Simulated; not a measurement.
A run. Input:

Input:
```yaml
crystal:
  lattice:
    - [0.0, 2.6793276096, 2.6793276096]
    - [2.6793276096, 0.0, 2.6793276096]
    - [2.6793276096, 2.6793276096, 0.0]
  atoms:
    - { symbol: Ce, position: [0.0, 0.0, 0.0] }
    - { symbol: O, position: [0.25, 0.25, 0.25] }
    - { symbol: O, position: [0.75, 0.75, 0.75] }
kpoints:
  mp_grid: { grid: [9, 9, 9] }
hamiltonian:
  xc: lda
  pseudopotentials: { kind: paw }
scf:
  occupations: { method: fixed }
phonons:
  method: dfpt
  response_accuracy: low
  qmesh: [3, 3, 3]
  interpolated_qmesh: [17, 17, 17]
  dielectric: true
  rigid_motions: translations
  temperatures: { t_max: 1000, t_step: 50 }
  qpath:
    path:
      - [[0.0, 0.0, 0.0], [0.5, 0.0, 0.5], [0.625, 0.25, 0.625]]  # Γ-X-U
      - [[0.375, 0.375, 0.75], [0.0, 0.0, 0.0], [0.5, 0.5, 0.5], [0.5, 0.25, 0.75], [0.5, 0.0, 0.5]]  # K-Γ-L-W-X
    npoints: 13
```

Output (shortened):

```
WARN phonons: the dynamical matrix that this run interpolates holds no multipole term above the dipole-dipole one, and a site of this crystal is no centre of …
Pseudopotential: Ce, paw, valence charge 12
Pseudopotential: O, paw, valence charge 6
Functional definition: SPW92
Crystal: 3 atoms, lattice volume = 38.469 Å³
Basis set: ecut = 420 eV, 749 PW (Γ), exchange–correlation on 54×54×54 points (8 copies of the dense FFT grid, shifted against one another)
Bands: 16, of which v1, the nominal top of the filled ones, is band 12 counted from 1 (11 counted from 0)
Symmetry: 48 space group operations
k-points: 125 of 729 (irreducible under 4 space group operations, time reversal used)
SCF iter   1: F=—  HF=-7513.711120 eV  |F-HF|=—  |Δ(HF+E_count)|=         —  Δρ=2.88e-2  dr2=3.24e-1  ethr=1.77e-3  ⟨swp⟩=3.6  Hψ=9029  notcnv=0  defer=50
preconditioner: auto → none
SCF iter   2: F=—  HF=-7513.960641 eV  |F-HF|=—  |Δ(HF+E_count)|=   2.50e-1  Δρ=6.36e-2  dr2=1.74e0  ethr=1.35e-3  ⟨swp⟩=3.0  Hψ=5043  notcnv=0  defer=82  recentre
SCF iter   3: F=—  HF=-7513.676693 eV  |F-HF|=—  |Δ(HF+E_count)|=   2.84e-1  Δρ=4.07e-3  dr2=5.35e-3  ethr=1.35e-3  ⟨swp⟩=3.3  Hψ=4050  notcnv=0  defer=127
SCF iter   4: F=—  HF=-7513.697207 eV  |F-HF|=—  |Δ(HF+E_count)|=   2.05e-2  Δρ=1.97e-2  dr2=1.65e-1  ethr=2.23e-5  ⟨swp⟩=5.0  Hψ=5177  notcnv=0  defer=226
SCF iter   5: F=—  HF=-7513.679077 eV  |F-HF|=—  |Δ(HF+E_count)|=   1.81e-2  Δρ=8.55e-3  dr2=3.11e-2  ethr=2.23e-5  ⟨swp⟩=3.4  Hψ=4499  notcnv=0  defer=217
SCF iter   6: F=—  HF=-7513.675100 eV  |F-HF|=—  |Δ(HF+E_count)|=   3.98e-3  Δρ=1.15e-3  dr2=5.60e-4  ethr=2.23e-5  ⟨swp⟩=3.2  Hψ=3866  notcnv=0  defer=215
SCF iter   7: F=—  HF=-7513.675024 eV  |F-HF|=—  |Δ(HF+E_count)|=   7.60e-5  Δρ=2.64e-4  dr2=2.97e-5  ethr=2.33e-6  ⟨swp⟩=2.0  Hψ=2625  notcnv=0  defer=231
SCF iter   8: F=—  HF=-7513.675019 eV  |F-HF|=—  |Δ(HF+E_count)|=   5.08e-6  Δρ=1.97e-5  dr2=2.01e-7  ethr=1.24e-7  ⟨swp⟩=2.1  Hψ=2915  notcnv=0  defer=162
SCF iter  11: F=-7513.675019 eV  HF=-7513.675019 eV  |F-HF|=4.82e-11  |Δ(HF+E_count)|=  4.24e-10  Δρ=3.55e-7  dr2=5.50e-11  ethr=1.00e-12  ⟨swp⟩=7.7  Hψ=13866  notcnv=0
SCF 1 converged in 11 iterations: F = -7513.675019 eV  dr2 = 5.50e-11
NSCF: frozen V_eff on 6 k-points
DFPT response loops at Γ: preconditioner auto → none (the input reference at scf.mixing.eps_inf says where Resta's filter doesn't serve); β = 0.50 …
── the response to a field inside a basis, on 10×10×10 k-points: an SCF that follows is theirs, and a resumed run solves both again ──
Crystal: 3 atoms, lattice volume = 38.469 Å³
Bands: 13, of which v1, the nominal top of the filled ones, is band 12 counted from 1 (11 counted from 0)
k-points: 110 of 1000 (irreducible under 12 space group operations)
SCF iter   1: F=—  HF=-7513.678915 eV  |F-HF|=—  |Δ(HF+E_count)|=         —  Δρ=8.33e-4  dr2=4.38e-5  ethr=1.00e-1
preconditioner: auto → none
SCF iter   2: F=—  HF=-7513.678914 eV  |F-HF|=—  |Δ(HF+E_count)|=   1.51e-6  Δρ=5.56e-4  dr2=1.02e-4  ethr=1.82e-7
SCF iter   3: F=—  HF=-7513.678922 eV  |F-HF|=—  |Δ(HF+E_count)|=   7.98e-6  Δρ=6.77e-4  dr2=1.58e-4  ethr=1.82e-7
SCF iter   4: F=—  HF=-7513.678902 eV  |F-HF|=—  |Δ(HF+E_count)|=   2.02e-5  Δρ=7.60e-5  dr2=5.99e-7  ethr=1.82e-7
SCF iter   5: F=-7513.678901 eV  HF=-7513.678901 eV  |F-HF|=5.15e-9  |Δ(HF+E_count)|=   1.65e-8  Δρ=1.36e-5  dr2=2.39e-8  ethr=2.49e-9
SCF 1 converged in 5 iterations: F = -7513.678901 eV  dr2 = 2.39e-8
DFPT response loops at Γ: mixed as the last ones told, above
NSCF: frozen V_eff on 35 k-points
NSCF: frozen V_eff on 810 k-points
DFPT response loops at q = (0, 0, 0.3333333333333333) (fractional): preconditioner auto → Resta (q_TF=auto, 2.522 Å⁻¹)  ε∞=5.4 (no band partly filled) …
NSCF: frozen V_eff on 450 k-points
DFPT response loops at q = (0, 0.3333333333333333, 0.3333333333333333) (fractional) …
NSCF: frozen V_eff on 810 k-points
DFPT response loops at q = (0, 0.3333333333333333, -0.33333333333333337) (fractional) …
SCF converged after 11 iterations
Free energy (F): -7513.675019 eV
Harris-Foulkes:  -7513.675019 eV  (|F-HF|=4.82e-11)
Internal energy: -7513.675019 eV  (E = F + TS)
E sigma→0 (E₀):  -7513.675019 eV
Fermi energy:    11.279414 eV
--- Per-component energies (eV) ---
  E_band       = 34.665836
  E_kinetic    = 739.625185
  E_local      = -902.199960  (includes V_loc(G=0)·N_el)
  E_nonlocal   = 39.716548
  E_hartree    = 319.029118
  E_xc         = -376.059756
  E_vxc        = -445.764869  (∫ρ·V_xc dr)
  E_paw        = -5588.094354  (= ΣΔE_a)
  E_vpaw       = -34.774362  (= ΣTr[D̂ρ^β])
  E_aug_tail   = 0.005030  (compensation charges beyond the density's cutoff)
  E_ewald      = -1746.326023
  E_core_change = 0.629193  (= ΣΔE_core)
  E_smearing   =  0.000000  (= −TS)
  E_closure    =  0.000000  (closes the sum)
  Σ components = -7513.675019   (vs F -7513.675019, Δ=0.00e0)
  [band-id]    e_kinetic+e_local+e_nonlocal+2·e_hartree+e_vxc+e_vpaw+e_augmentation_tail = 34.665807   (vs E_band 34.665836, Δ=-2.86e-5)
--- Band table (eV; the first three rows and the last of 125) ---
  k-point 0: bands = ["-20.9970", "-4.7945", "-3.7889", "-3.1587", "-3.1587", "-3.1587", "7.2122", "7.2122", "7.2122", "10.6362", "10.6362", "10.6362", "13.7014", "13.7014", "13.7014", "14.0123"]
  k-point 1: bands = ["-20.9691", "-5.3088", "-3.9011", "-3.1932", "-3.1932", "-2.6303", "7.3349", "7.3349", "7.5546", "10.5175", "10.5882", "10.5882", "13.6877", "13.6877", "13.7027", "14.0276"]
  k-point 2: bands = ["-20.8974", "-6.1188", "-4.1901", "-3.2782", "-3.2782", "-1.7420", "7.6328", "7.6328", "8.3969", "10.2868", "10.4922", "10.4922", "13.6447", "13.6447", "13.7058", "13.9871"]
  k-point 124: bands = ["-20.7159", "-6.7816", "-6.1344", "-3.6096", "-1.7310", "-1.1867", "8.6606", "8.7957", "8.9810", "10.0550", "10.1582", "11.2639", "13.4523", "13.6073", "13.6679", "13.8111"]
--- Phonons (Γ-DFPT): 2 representative perturbations + reference, on 125 of 729 k-points (Σ response iterations 7) ---
  ASR residual: 2.695e-4 → 0.000e0 eV/Å²; symmetrization residual: 9.038e-6 eV/Å²
  ASR residual per site (eV/Å²): 2.69e-4 2.18e-4 2.18e-4
  Γ frequencies (cm⁻¹): 0.00 0.00 0.00 293.39 293.39 293.39 446.94 446.94 446.94
  ε∞ (high-frequency dielectric tensor):
        7.720647     0.000000     0.000000
        0.000000     7.720647     0.000000
        0.000000     0.000000     7.720647
  ε⁰ (static dielectric tensor: ions relaxed, cell fixed):
       26.702737     0.000000     0.000000
        0.000000    26.702737     0.000000
        0.000000     0.000000    26.702737
  ε⁰ − ε∞ (ionic part):
       18.982090     0.000000     0.000000
        0.000000    18.982090     0.000000
        0.000000     0.000000    18.982090
  softest optical mode at Γ: 293.39 cm⁻¹; the repairs (sum rule, projections) moved no ω² at Γ by more than (2.25 cm⁻¹)²
  Born effective charges Z* (e; rows j = field, columns β = displacement):
    site 0:
         5.76848    0.00000    0.00000
         0.00000    5.76848    0.00000
         0.00000    0.00000    5.76848
    site 1:
        -2.88424    0.00000    0.00000
         0.00000   -2.88424    0.00000
         0.00000    0.00000   -2.88424
    site 2:
        -2.88424    0.00000    0.00000
         0.00000   -2.88424    0.00000
         0.00000    0.00000   -2.88424
  Z* charge neutrality: 2.771e-3 e pre-enforcement
  solved inside a basis spanned on kpoints, on 10×10×10 k-points, its susceptibility summed on 14×14×14 …
  optical modes at Γ without the LO–TO term, one row a degenerate level:
      ω (cm⁻¹)  modes    IR ((D/Å)²/amu)
        293.39      3            88.4120
        446.94      3             0.0000
  optical modes at Γ + LO–TO along q̂ = [1.0000, 0.0000, 0.0000]:
      ω (cm⁻¹)  modes    IR ((D/Å)²/amu)
        293.39      2            58.9413
        446.94      3             0.0000
        545.63      1            29.4707
  optical modes at Γ + LO–TO along q̂ = [0.0000, 1.0000, 0.0000]:
      ω (cm⁻¹)  modes    IR ((D/Å)²/amu)
        293.39      2            58.9413
        446.94      3             0.0000
        545.63      1            29.4707
  optical modes at Γ + LO–TO along q̂ = [0.0000, 0.0000, 1.0000]:
      ω (cm⁻¹)  modes    IR ((D/Å)²/amu)
        293.39      2            58.9413
        446.94      3             0.0000
        545.63      1            29.4707
  non-analytic LO–TO correction: the dipole-dipole term of the run's Born effective charges and high-frequency dielectric tensor (where they are solved with …
--- Phonons (arbitrary-q DFPT): 4 irreducible q on the 3×3×3 mesh ---
  q = [0.0000, 0.0000, 0.0000] (star 1, of the zone-centre solve; hermiticity 1.75e-6, symmetrization 2.23e-7):  0.00 0.00 0.00 293.39 293.39 293.39 446.94 446.94 446.94
  q = [0.0000, 0.0000, 0.3333] (star 8, 2 solved perturbations on 405 of 729 k-point pairs; hermiticity 7.17e-7, symmetrization 6.04e-12): 107.77 107.77 190.73 325.28 325.28 411.21 411.21 416.70 528.51
  q = [0.0000, 0.3333, 0.3333] (star 6, 4 solved perturbations in 720 linear systems a pass and spin channel, the states on 225 of 729 k-point pairs; hermiticity 2.09e-7, symmetrization 2.06e-11): 116.33 116.33 233.83 262.83 262.83 284.62 449.84 449.84 573.55
  q = [0.0000, 0.3333, -0.3333] (star 12, 4 solved perturbations in 1260 linear systems a pass and spin channel, the states on 405 of 729 k-point pairs; hermiticity 5.63e-7, symmetrization 6.34e-14): 134.35 192.37 197.81 229.75 311.89 314.04 412.98 456.91 560.97
  sum rule: each row above includes the acoustic sum rule's correction from the zone centre's row sums; it moved no ω² by more than (1.92 cm⁻¹)²
  mesh force constants: q→R imaginary residual 1.39e-16; ASR residual 2.695e-4 → 0.000e0 eV/Å²; symmetrization residual 1.066e-14 eV/Å²
  interpolated dispersion: 81 rows × 9 modes
  density of states and harmonic sums: on the 17×17×17 q-mesh, interpolated from the force constants of a 3×3×3 supercell (with the dipole–dipole term)
  largest difference from the sums on the solved wave vectors: F 2.24e-2 eV, S 3.20e-5 and C_V 9.41e-6 eV/K
  zero-point energy: 0.173219 eV/cell   skipped modes (ω ≤ 0): 3   left out of the sums: 6.78e-5 of the cell's modes …
```

Cost: around 6 core-minutes (rough) on shared cores.

Space group Fm-3m (fluorite). The LDA relaxation kept the symmetry of its start. No spin polarisation was allowed. The 4f shell is in the valence. No Hubbard U is applied. Spin–orbit coupling is left out wherever it is not named.

Potentials: the later of the program's two PAW sets.

The program is a plane-wave DFT code.
